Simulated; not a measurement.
Here is the system:

HfTe (CsCl type, Pm-3m), a = 3.542 Å, b = 3.542 Å, c = 3.542 Å, α = 90.00°, β = 90.00°, γ = 90.00°.

This is the PBE-relaxed structure.

Q: All from plane-wave PAW PBE, unless another level is named. Give the electronic character.

A: metallic (no gap).

Q: What about the formation energy from the elements (no fitted shifts)?

A: -0.52 eV/atom.

Q: What about the density of states at the Fermi level?

A: 0.21 states/eV per atom (mean over ±0.08 eV).

Q: Predict the gap with spin–orbit coupling.

A: none (metallic).

The cell is a constructed one: a structure type filled with these elements; neither database checked (COD, Materials Project) lists it. Its standing as an ambient phase is unchecked. Symmetry was held in the PBE relaxation; whether a distortion lowers the energy is not shown. No spin polarisation was allowed. The references are the lowest solids computed at this level, not always the standard phases. Spin–orbit coupling is left out wherever it is not named.

Potentials: the earlier of the program's two PAW sets.
